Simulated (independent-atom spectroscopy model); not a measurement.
**Angle-resolved photoemission from 6.1 nm LiF on Si**

Simulated: angle-resolved photoelectron peak ratio of a uniform film on a substrate, with effective attenuation lengths from TPP-2M inelastic mean free paths (nominal band gaps) corrected for elastic scattering by the single-scattering albedo, Dirac-Hartree-Slater cross sections, magic-angle geometry in the dipole approximation. Angles are from the surface normal. Film LiF (2.43 g/cm³) on Si (2.33 g/cm³), photon energy 1253.6 eV, peaks F 1s (film) and Si 2s (substrate).

Attenuation lengths: 2.27 nm for the film peak in the film, 3.98 nm for the substrate peak in the film and 2.33 nm in the substrate.

The ratio is R = R∞·[1 − exp(−d/(L_f cos θ))]/exp(−d/(L_s cos θ)), with L_f and L_s the first two lengths and R∞ = 5.474 the ratio of the bulk signals, which holds the third.

| emission angle (°) | film/substrate ratio |
| --- | --- |
| 0 | 23.6 |
| 10 | 24.2 |
| 20 | 26.3 |
| 30 | 30.7 |
| 40 | 39.2 |
| 45 | 46.7 |
| 50 | 58.5 |
| 55 | 78.4 |
